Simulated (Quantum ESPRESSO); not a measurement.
# LiPF$_{6}$ (changed cell): field gradients at the nuclei

```
LiF6P
1.0
    2.40127     1.38637     4.15377
   -2.40127     1.38637     4.15377
    0.00000    -2.77274     4.15377
Li P F
1 1 6
Direct
  0.50000   0.50000   0.50000
  0.00000   0.00000   0.00000
  0.67097   0.89288   0.21301
  0.32903   0.10712   0.78699
  0.21301   0.67097   0.89288
  0.78699   0.32903   0.10712
  0.89288   0.21301   0.67097
  0.10712   0.78699   0.32903
```
The cell was made here from a computed Materials Project entry: F3 and its equivalents moved by 0.04 Å along (-0.77, 0.63, 0.13), space group kept. The parent is LiPF6 in R-3; whether this form has been observed was not checked. Stability against distortions was not tested.

Computed: field gradients by PBE PAW (JTH datasets; density from pw.x of a modified build of Quantum ESPRESSO, gradients reconstructed from it by a script), 22.5 Ha, k-mesh 6×6×6 through Γ.

| site | site symmetry | Vzz (a.u.) | η_Q | ∣C_Q∣ (MHz) |
|---|---|---|---|---|
| Li (atom 1) | -3 | under 0.02 | – | under 0.19 (⁷Li) |
| P (atom 2) | -3 | under 0.02 | – | – |
| F (atoms 3, 4, 5, 6, 7, 8) | 1 | 2.032 | 0.06 | – |

Quadrupole moments taken as inputs (sizes, barn, from the tables of PySCF and pymatgen): ⁷Li 0.0401.

Principal values are ordered |Vxx| ≤ |Vyy| ≤ |Vzz|, η = (Vxx − Vyy)/Vzz, and C_Q = eQVzz/h is given by its size. Cores are frozen. Against all-electron runs on small test molecules, this scheme's |Vzz| missed by −6 to +4 % (−29 % in KF) on F. Static lattice: thermal averaging is not included.
